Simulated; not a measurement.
A run. Input:

Input:
```yaml
crystal:
  lattice:
    - [0.0, 3.2619946665, 3.2619946665]
    - [3.2619946665, 0.0, 3.2619946665]
    - [3.2619946665, 3.2619946665, 0.0]
  atoms:
    - { symbol: Sb, position: [0.25, 0.25, 0.25] }
    - { symbol: In, position: [0.0, 0.0, 0.0] }
kpoints:
  mp_grid: { grid: [11, 11, 11] }
basis: { xc_grid: 2 }
hamiltonian:
  xc: pbesol
  pseudopotentials: { kind: paw }
scf:
  occupations: { method: gaussian, width: 0.05 }
relax:
  f_tol: 0.002
  max_steps: 60
  cell: { stress_tol: 0.008 }
output: { eigenvalues: true }
```

Output (shortened):

```
Pseudopotential: Sb, paw, valence charge 15
Pseudopotential: In, paw, valence charge 13
Functional definition: PBEsol
Crystal: 2 atoms, lattice volume = 69.419 Å³
Basis set: ecut = 420 eV, 1363 PW (Γ), exchange–correlation on 64×64×64 points (8 copies of the dense FFT grid, shifted against one another)
Bands: 18, of which v1, the nominal top of the filled ones, is band 14 counted from 1 (13 counted from 0)
Symmetry: 24 space group operations
Space group: F-43m (ITA 216), of the structure as read, at distance tolerance 4.1e-5 Å
k-points: 56 of 1331 (time reversal used)
SCF iter   1: F=—  HF=-11933.655179 eV  |F-HF|=—  |Δ(HF+E_count)|=         —  Δρ=3.50e-3  dr2=1.32e-2  ethr=1.77e-3  ⟨swp⟩=6.1  Hψ=5269  notcnv=0
preconditioner: auto → none
SCF iter   2: F=—  HF=-11933.649162 eV  |F-HF|=—  |Δ(HF+E_count)|=   6.02e-3  Δρ=1.22e-3  dr2=8.60e-4  ethr=4.71e-5  ⟨swp⟩=2.7  Hψ=2350  notcnv=0
SCF iter   3: F=—  HF=-11933.649361 eV  |F-HF|=—  |Δ(HF+E_count)|=   1.99e-4  Δρ=4.27e-4  dr2=1.33e-4  ethr=3.07e-6  ⟨swp⟩=2.0  Hψ=1513  notcnv=0
SCF iter   4: F=—  HF=-11933.649405 eV  |F-HF|=—  |Δ(HF+E_count)|=   4.42e-5  Δρ=1.73e-4  dr2=1.55e-5  ethr=4.74e-7  ⟨swp⟩=2.0  Hψ=1513  notcnv=0
SCF iter   5: F=—  HF=-11933.649430 eV  |F-HF|=—  |Δ(HF+E_count)|=   2.46e-5  Δρ=1.88e-5  dr2=1.64e-7  ethr=5.53e-8  ⟨swp⟩=2.0  Hψ=1233  notcnv=0
SCF iter   6: F=-11933.649430 eV  HF=-11933.649430 eV  |F-HF|=2.35e-8  |Δ(HF+E_count)|=   8.46e-8  Δρ=7.69e-6  dr2=2.74e-8  ethr=3.57e-10  ⟨swp⟩=6.9  Hψ=4820  notcnv=0
SCF 1 converged in 6 iterations: F = -11933.649430 eV  dr2 = 2.74e-8
relax step   1: F+E_penalty+E_count = -11933.64943017 eV  Δ(F+E_penalty+E_count) = +0.000e0 eV  max|allowed force component| = 1.943e-16 eV/Å  Δτ_max = 0.0000 Å  P = -0.099 GPa  Ω = 69.419 Å³  (6 SCF iters, dr2 threshold 1.00e-7 eV, accepted)
Crystal: 2 atoms, lattice volume = 69.173 Å³
iter 1 solved again at ethr=8.43e-8 eV; its pass at ethr=3.10e-3 eV (dr2=2.36e-5 eV) is discarded
SCF iter   1: F=—  HF=-11933.649512 eV  |F-HF|=—  |Δ(HF+E_count)|=         —  Δρ=8.98e-5  dr2=6.19e-6  ethr=8.43e-8  ⟨swp⟩=3.1  Hψ=6165  notcnv=0
preconditioner: auto → none
SCF iter   2: F=—  HF=-11933.649513 eV  |F-HF|=—  |Δ(HF+E_count)|=   6.87e-7  Δρ=4.31e-5  dr2=1.18e-6  ethr=2.21e-8  ⟨swp⟩=1.7  Hψ=1228  notcnv=0
SCF iter   3: F=—  HF=-11933.649513 eV  |F-HF|=—  |Δ(HF+E_count)|=   3.17e-7  Δρ=1.14e-5  dr2=1.50e-7  ethr=4.20e-9  ⟨swp⟩=2.9  Hψ=1751  notcnv=0
SCF iter   4: F=-11933.649513 eV  HF=-11933.649513 eV  |F-HF|=2.00e-9  |Δ(HF+E_count)|=   4.32e-8  Δρ=2.93e-6  dr2=3.39e-9  ethr=8.79e-11  ⟨swp⟩=6.3  Hψ=4643  notcnv=0
SCF 2 converged in 4 iterations: F = -11933.649513 eV  dr2 = 3.39e-9
relax step   2: F+E_penalty+E_count = -11933.64951308 eV  Δ(F+E_penalty+E_count) = -8.291e-5 eV  max|allowed force component| = 7.055e-17 eV/Å  Δτ_max = 0.0000 Å  P = +0.052 GPa  Ω = 69.173 Å³  energy of the carried Pulay correction = +4.629e-5 eV  (4 SCF …
Crystal: 2 atoms, lattice volume = 69.258 Å³
iter 1 solved again at ethr=9.19e-9 eV; its pass at ethr=3.10e-3 eV (dr2=2.57e-6 eV) is discarded
SCF iter   1: F=—  HF=-11933.649510 eV  |F-HF|=—  |Δ(HF+E_count)|=         —  Δρ=2.98e-5  dr2=7.30e-7  ethr=9.19e-9  ⟨swp⟩=3.1  Hψ=6189  notcnv=0
preconditioner: auto → none
SCF iter   2: F=—  HF=-11933.649511 eV  |F-HF|=—  |Δ(HF+E_count)|=   6.47e-7  Δρ=1.41e-5  dr2=1.34e-7  ethr=2.61e-9  ⟨swp⟩=1.9  Hψ=1404  notcnv=0
SCF iter   3: F=—  HF=-11933.649511 eV  |F-HF|=—  |Δ(HF+E_count)|=   2.69e-8  Δρ=4.13e-6  dr2=1.93e-8  ethr=4.79e-10  ⟨swp⟩=3.0  Hψ=1793  notcnv=0
SCF iter   4: F=-11933.649511 eV  HF=-11933.649511 eV  |F-HF|=2.75e-10  |Δ(HF+E_count)|=   5.87e-9  Δρ=1.03e-6  dr2=3.94e-10  ethr=2.43e-11  ⟨swp⟩=5.1  Hψ=3610  notcnv=0
SCF 3 converged in 4 iterations: F = -11933.649511 eV  dr2 = 3.94e-10
relax step   3: F+E_penalty+E_count = -11933.64951079 eV  Δ(F+E_penalty+E_count) = +2.283e-6 eV  max|allowed force component| = 5.204e-17 eV/Å  Δτ_max = 0.0000 Å  P =  0.000 GPa  Ω = 69.258 Å³  energy of the carried Pulay correction = +3.037e-5 eV  (4 SCF …
Crystal: 2 atoms, lattice volume = 69.258 Å³
iter 1 solved again at ethr=6.33e-7 eV; its pass at ethr=3.10e-3 eV (dr2=1.77e-4 eV) is discarded
SCF iter   1: F=—  HF=-11933.649476 eV  |F-HF|=—  |Δ(HF+E_count)|=         —  Δρ=2.95e-6  dr2=3.54e-9  ethr=6.33e-7  ⟨swp⟩=3.1  Hψ=7868  notcnv=0
preconditioner: auto → none
SCF iter   2: F=—  HF=-11933.649479 eV  |F-HF|=—  |Δ(HF+E_count)|=   2.64e-6  Δρ=2.04e-6  dr2=2.77e-9  ethr=1.26e-11  ⟨swp⟩=4.0  Hψ=2587  notcnv=0
SCF iter   3: F=—  HF=-11933.649479 eV  |F-HF|=—  |Δ(HF+E_count)|=  7.35e-10  Δρ=1.25e-6  dr2=4.10e-10  ethr=9.90e-12  ⟨swp⟩=2.7  Hψ=1435  notcnv=0
SCF iter   4: F=—  HF=-11933.649479 eV  |F-HF|=—  |Δ(HF+E_count)|=  1.64e-10  Δρ=2.41e-7  dr2=3.74e-11  ethr=1.46e-12  ⟨swp⟩=2.6  Hψ=1490  notcnv=0
SCF iter   5: F=—  HF=-11933.649479 eV  |F-HF|=—  |Δ(HF+E_count)|=  1.82e-12  Δρ=1.44e-7  dr2=2.29e-11  ethr=1.34e-13 (applied; sched 1.00e-12)  ⟨swp⟩=1.9  Hψ=1401  notcnv=0
SCF iter   6: F=-11933.649479 eV  HF=-11933.649479 eV  |F-HF|=1.82e-12  |Δ(HF+E_count)|=  5.46e-12  Δρ=1.33e-8  dr2=1.64e-13  ethr=1.00e-12  ⟨swp⟩=4.2  Hψ=4420  notcnv=0
SCF 4 converged in 6 iterations: F = -11933.649479 eV  dr2 = 1.64e-13
relax step   4: F+E_penalty+E_count = -11933.64947886 eV  Δ(F+E_penalty+E_count) = +3.194e-5 eV  max|allowed force component| = 4.048e-17 eV/Å  Δτ_max = 0.0000 Å  P =  0.000 GPa  Ω = 69.258 Å³  stress off target by 3.67e-5 GPa  SCF on the basis re-selected at …
basis re-selected at this cell: Δ(F+E_penalty+E_count) = +3.194e-5 eV, ΔP = +0.000 GPa vs the last step
the relaxation is at rest under the 24 symmetry operations that the run kept from its start: a minimum is not shown …
SCF converged after 6 iterations
Stability not checked: this state was not tested for a lower state beside it, because too few of the mixer's solves of this state at the end of the SCF gave a …
Free energy (F): -11933.649479 eV
Harris-Foulkes:  -11933.649479 eV  (|F-HF|=1.82e-12)
Internal energy: -11933.649420 eV  (E = F + TS)
E sigma→0 (E₀):  -11933.649450 eV
Entropy (-TS):   -0.000058 eV (-0.029 meV/atom)
Fermi energy:    7.019104 eV
--- Per-component energies (eV) ---
  E_band       = -269.224455
  E_kinetic    = 450.984672
  E_local      = -3226.424763  (includes V_loc(G=0)·N_el)
  E_nonlocal   = 732.990000
  E_hartree    = 1384.114743
  E_xc         = -350.596171
  E_vxc        = -196.079299  (∫ρ·V_xc dr)
  E_paw        = -8584.747722  (= ΣΔE_a)
  E_vpaw       = -798.924570  (= ΣTr[D̂ρ^β])
  E_aug_tail   = 0.000024  (compensation charges beyond the density's cutoff)
  E_ewald      = -2340.537961
  E_core_change = 0.567760  (= ΣΔE_core)
  E_smearing   = -0.000058  (= −TS)
  E_closure    = 0.000000  (closes the sum)
  Σ components = -11933.649479   (vs F -11933.649479, Δ=0.00e0)
  [band-id]    e_kinetic+e_local+e_nonlocal+2·e_hartree+e_vxc+e_vpaw+e_augmentation_tail = -269.224451   (vs E_band -269.224455, Δ=4.08e-6)
--- Forces (eV/Å), atoms counted from 1 ---
  atom   1  Sb     0.00000000     0.00000000     0.00000000
  atom   2  In     0.00000000     0.00000000     0.00000000
  max |Σ_I F_I| component: 3.01e-17 eV/Å
--- Stress (GPa, compression-positive) ---
       -0.000037       0.000000       0.000000
        0.000000      -0.000037       0.000000
        0.000000       0.000000      -0.000037
  P = ⅓ Tr σ =  0.0000 GPa ( 0.000 kbar)
--- Band table (eV; the first three rows and the last of 56) ---
  k-point 0: bands = ["-21.4901", "-21.4901", "-21.4901", "-21.4740", "-21.4740", "-7.4982", "-7.4982", "-7.4982", "-7.4167", "-7.4167", "-3.6322", "6.6302", "7.0038", "7.0038", "7.0038", "9.9510", "9.9510", "9.9510"]
  k-point 1: bands = ["-21.4901", "-21.4900", "-21.4900", "-21.4740", "-21.4740", "-7.5020", "-7.4965", "-7.4965", "-7.4168", "-7.4168", "-3.5586", "5.5795", "6.8894", "6.8894", "7.6930", "10.0921", "10.1112", "10.1112"]
  k-point 2: bands = ["-21.4901", "-21.4898", "-21.4898", "-21.4739", "-21.4739", "-7.5120", "-7.4921", "-7.4921", "-7.4171", "-7.4171", "-3.3447", "4.3002", "6.6308", "6.6308", "7.8822", "10.4550", "10.4550", "10.7938"]
  k-point 55: bands = ["-21.4900", "-21.4895", "-21.4881", "-21.4739", "-21.4729", "-7.5642", "-7.4688", "-7.4591", "-7.4255", "-7.4157", "-1.7178", "1.2812", "4.0639", "4.5573", "9.9831", "10.9431", "11.4803", "12.1078"]
--- Relaxed structure (3 steps of the walk, 3 accepted, 1 SCFs on fresh bases) ---
  F+E_penalty+E_count = -11933.64947886 eV   max|allowed force component| = 4.048e-17 eV/Å   (the final SCF, on the basis selected at the relaxed cell)
  cell:  # Å, volume = 69.2578 Å³
    - [0.0, 3.25946375105855, 3.25946375105855]
    - [3.25946375105855, 0.0, 3.25946375105855]
    - [3.25946375105855, 3.25946375105855, 0.0]
  atoms:
    - { symbol: Sb, position: [0.25, 0.25, 0.25] }
    - { symbol: In, position: [0.0, 0.0, 0.0] }
```

Cost: roughly 40 core-seconds on shared cores.

Symmetry was held in the PBEsol relaxation. Spin–orbit coupling is left out wherever it is not named.

Potentials: the later of the program's two PAW sets.

The program is a plane-wave DFT code.
